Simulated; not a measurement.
# From formation energies to a reaction energy: SnBi2O

These are results of DFT PBE, scalar-relativistic, plane waves, PAW, not measurements. All cells share a 420 eV cutoff and Γ-centred k meshes spaced at most about 0.3 Å⁻¹ (about 0.25 or finer for metals, 2π included). No spin polarisation.

The zero of energy is the elements' standard structures at the same level (O₂ as a molecule); no fitted shifts are applied. The references include grey tin.

All energies are static (0 K, no zero-point motion). No dispersion correction is applied, so the spacing and binding between layers, chains or molecules are poorly described (SnO P4/nmm). These runs have no spin–orbit coupling, which can matter for Bi.

A trial structure of SnBi2O (reached from: random cell; relaxed: space group Cmmm (No. 65), a = 3.342 Å, b = 6.071 Å, c = 9.566 Å) has a formation energy of -0.163 eV/atom. At its composition the lowest mixture among the elements and 14 reference phases computed alike (others may be missing) consists of these:

```
       phase   source  ΔE_f (eV/atom)
  Bi (solid)  element           0.000
SnO (P4/nmm)      COD          -1.261
```

Problem. Write the balanced decomposition and find its energy per atom, per formula unit and per mole of formula units.

Solution. Balancing Sn, Bi and O gives SnBi2O → 2 Bi + SnO. The left side holds 4 atoms, and the products take 2/4 (Bi) and 2/4 (SnO) of them. The mixture therefore lies at 2/4 × (0.000) + 2/4 × (-1.261) = -0.631 eV/atom. The reaction energy is -0.631 − (-0.163) = -0.468 eV/atom. Times 4 atoms that is -1.872 eV per SnBi2O, and times 96.485 it is -181 kJ per mole of SnBi2O. Decomposition is downhill, so the trial structure is unstable against this mixture.
